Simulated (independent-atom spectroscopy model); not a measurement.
# Cs₂InBiCl₆: photoelectron survey

Material: Cs₂InBiCl₆, density 3.526 g/cm³ (from a DFT-relaxed cell). Peak areas are calculated for a homogeneous solid (computed cross sections, dipole angular factors, TPP-2M paths, tabulated binding energies of the elements, no chemical shifts). The TPP-2M gap parameter is set to 0, which shortens the paths if the solid is an insulator. Listed are full shells bound by more than 14 eV, with kinetic energy above 150 eV and area above 1 % of the strongest (a doublet is listed only if both partners pass the cuts on binding and kinetic energy, and then whole if its stronger partner passes 1 %); Auger lines and the 2s levels of N, O and F are left out, and shallow levels are bands in real solids.

Conditions: photon energy 1486.7 eV, 90° between source and analyser.

```
binding energy (eV)  assignment  relative intensity
               16.9    In 4d5/2                 4.9
               17.7    In 4d3/2                 3.4
               18.0       Cl 3s                 4.5
               22.7       Cs 5s                 1.5
               23.8    Bi 5d5/2                 6.4
               26.9    Bi 5d3/2                 4.4
               73.5       In 4p                 9.3
               77.5    Cs 4d5/2                22.0
               79.8    Cs 4d3/2                15.3
               92.6    Bi 5p3/2                 5.1
              119.0    Bi 5p1/2                 2.0
              122.9       In 4s                 2.9
              157.0    Bi 4f7/2                44.0
              159.3       Bi 5s                 2.1
              161.3    Cs 4p3/2                18.5
              162.3    Bi 4f5/2                34.4
              172.4    Cs 4p1/2                 9.1
              200.0    Cl 2p3/2                29.1
              202.0    Cl 2p1/2                14.9
              232.3       Cs 4s                 7.8
              270.0       Cl 2s                36.5
              440.1    Bi 4d5/2                36.7
              443.9    In 3d5/2                36.0
              451.4    In 3d3/2                24.8
              464.0    Bi 4d3/2                23.7
              665.3    In 3p3/2                22.1
              678.8    Bi 4p3/2                15.0
              703.2    In 3p1/2                10.5
              726.6    Cs 3d5/2               100.0
              740.5    Cs 3d3/2                68.0
              805.2    Bi 4p1/2                 4.2
              827.2       In 3s                 7.2
              939.0       Bi 4s                 3.8
             1003.0    Cs 3p3/2                37.4
             1071.0    Cs 3p1/2                15.5
             1211.0       Cs 3s                 9.2
```
